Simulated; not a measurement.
Zn$_{2}$GeO$_{4}$ (spinel, space group No. 227) at seven volumes, PBE in a plane-wave PAW code, atoms relaxed at each in a fixed cubic cell. One row is withheld.

| V (Å³/atom) | P (GPa) | gap on the k-mesh (eV) |
|---|---|---|
| 9.796 | 19.63 | 1.86 |
| 10.119 | ? | ? |
| 10.442 | 5.48 | 1.47 |
| 10.765 | 0.01 | 1.29 |
| 11.088 | -4.61 | 1.12 |
| 11.411 | -8.50 | 0.95 |
| 11.734 | -11.77 | 0.80 |

**Question.** Fit the shown pressures and predict the withheld one.

**Answer.** Third-order Birch–Murnaghan: P = (3/2)B₀(x^(7/2) − x^(5/2))[1 + (3/4)(B′ − 4)(x − 1)] with x = (V₀/V)^(2/3). Least squares on the six rows gives V₀ = 10.766 Å³/atom, B₀ = 167.0 GPa, B′ = 4.65. At V = 10.119, x = 1.0422 and P = 11.96 GPa. The run itself gave 11.96 GPa.

**Question.** Do the same for the gap.

**Answer.** A parabola in y = ln(V/V₀) gives E_g = 1.29 + (-5.9)y + (2)y² eV; at y = -0.0620 that is 1.66 eV. The run gave 1.66 eV.

Space group Fd-3m (spinel). A made-up cell: these elements were put on the sites of a structure type; neither database checked (COD, Materials Project) lists it. COD files the formula under space group No. 95, 148. Whether it is the stable phase at ambient conditions was not checked. Symmetry was held in the PBE relaxation; its stability against distortions is not shown here. Spin–orbit coupling is left out wherever it is not named.

Potentials: the earlier of the program's two PAW sets.
